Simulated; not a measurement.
KNbO3:
```xyz
5
Lattice="3.9754 0.0000 0.0000 0.0000 3.9754 0.0000 0.0000 0.0000 4.1074" Properties=species:S:1:pos:R:3 pbc="T T T"
Nb     1.9877     1.9877     1.8580
K      0.0000     0.0000     3.8413
O      1.9877     1.9877     3.7032
O      1.9877     0.0000     1.6774
O      0.0000     1.9877     1.6774
```

Relaxed with r²SCAN. Independent-particle spectrum: no excitons, no local fields, no scissors shift; 0.1 eV broadening; ε₁ of the summed bands alone.

Tabulate the dielectric function from r²SCAN (plane waves, PAW).



| E (eV) | ε₁ xx | ε₂ xx | ε₁ zz | ε₂ zz |
|---|---|---|---|---|
| 0.0 | 5.23 | 0.00 | 4.71 | 0.00 |
| 0.5 | 5.27 | 0.00 | 4.73 | 0.00 |
| 1.0 | 5.38 | 0.00 | 4.79 | 0.00 |
| 1.5 | 5.60 | 0.00 | 4.91 | 0.00 |
| 2.0 | 5.97 | 0.00 | 5.09 | 0.00 |
| 2.5 | 6.72 | 0.00 | 5.37 | 0.00 |
| 3.0 | 8.43 | 2.21 | 5.81 | 0.00 |
| 3.5 | 7.64 | 2.28 | 6.61 | 0.00 |
| 4.0 | 9.66 | 5.06 | 8.74 | 0.91 |
| 4.5 | 5.44 | 6.99 | 10.20 | 3.65 |
| 5.0 | 4.10 | 7.16 | 6.71 | 7.50 |
| 5.5 | 1.27 | 9.31 | 4.04 | 8.51 |
| 6.0 | -1.95 | 3.03 | -2.02 | 4.99 |
| 6.5 | 0.26 | 0.87 | 0.39 | 1.56 |
| 7.0 | 2.00 | 1.42 | 3.11 | 1.02 |
| 7.5 | 2.55 | 1.59 | 3.02 | 3.44 |
| 8.0 | 3.12 | 2.16 | 3.24 | 3.48 |
| 8.5 | 3.09 | 3.67 | 2.53 | 6.15 |
| 9.0 | 1.20 | 3.25 | 0.34 | 3.66 |
| 9.5 | 1.82 | 2.94 | 0.88 | 2.87 |
| 10.0 | 1.32 | 3.04 | 1.01 | 3.07 |
| 10.5 | 0.80 | 3.16 | 1.08 | 2.99 |
| 11.0 | 0.35 | 2.87 | 0.73 | 3.58 |
| 11.5 | 0.45 | 2.36 | -0.03 | 2.30 |
| 12.0 | 0.30 | 1.95 | -0.14 | 1.86 |

From ε at 3.5 eV (xx: 7.64 + 2.28i), find n, k, the normal reflectivity and the absorption coefficient.

n = 2.79, k = 0.408, R = 23 %, α = 2kE/ħc = 140000 cm⁻¹.

With all bands, ε∞ without local fields is 5.40 (xx = yy), 4.86 (zz). DFPT, with local fields, gives 5.40 (xx = yy), 4.42 (zz).

Space group P4mm. This is a known high-temperature phase of the composition, computed here at zero pressure and temperature. Symmetry was held in the r²SCAN relaxation. At this level the phase is dynamically unstable (imaginary phonons). The run is not spin-polarised. Spin–orbit coupling is left out wherever it is not named.

Potentials: the later of the program's two PAW sets.
